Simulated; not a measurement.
Convergence of SrCuGe with the k-point mesh

These are results of DFT PBE, scalar-relativistic, plane waves, PAW, not measurements.

```
Sr Cu Ge
1.0
     4.15406    0.00000    0.00000
    -2.07703    3.59752    0.00000
     0.00000    0.00000    4.67023
Sr Cu Ge
1 1 1
Direct
  0.66667 0.33333 0.00000
  0.00000 0.00000 0.50000
  0.33333 0.66667 0.50000
```

```json
{
 "plane-wave cutoff": "420 eV",
 "occupation rule": "Gaussian smearing, 0.1 eV",
 "spin treatment": "unpolarised"
}
```

The atoms stay fixed while the k-point mesh is varied. ΔE is the energy extrapolated to zero smearing, less that of the reference run (18×18×14). The cell isn't necessarily relaxed at this level. The meshes are Γ-centred. Pressure is positive in compression.

Question: One run gave ΔE = 43.1 meV/atom and P = 1.10 GPa. Which k-point mesh did it use, of 3×3×1, 3×3×2, 6×6×4, 6×6×6, 9×9×6, 9×9×8, 12×12×8, 12×12×10, 15×15×10, 15×15×12?

Answer: 3×3×2. All runs:

| mesh | ΔE (meV/atom) | P (GPa) | irreducible points |
| --- | --- | --- | --- |
| 3×3×1 | 369 | 1.89 | 3 |
| 3×3×2 | 43.1 | 1.10 | 6 |
| 6×6×4 | 13.0 | 1.87 | 21 |
| 6×6×6 | 13.5 | 1.82 | 28 |
| 9×9×6 | 1.75 | 1.65 | 48 |
| 9×9×8 | 0.78 | 1.66 | 60 |
| 12×12×8 | 1.73 | 1.65 | 95 |
| 12×12×10 | 1.81 | 1.65 | 114 |
| 15×15×10 | 0.00 | 1.66 | 162 |
| 15×15×12 | -0.01 | 1.66 | 189 |
| 18×18×14 | 0.00 | 1.65 | 296 |

Time and hardware: 11 timed runs behind this (PBE single point; inputs of 3 atoms) took 1.4 to 50 s of wall time each (median 11 s), on 2 threads (processor not recorded). The program was a development build.
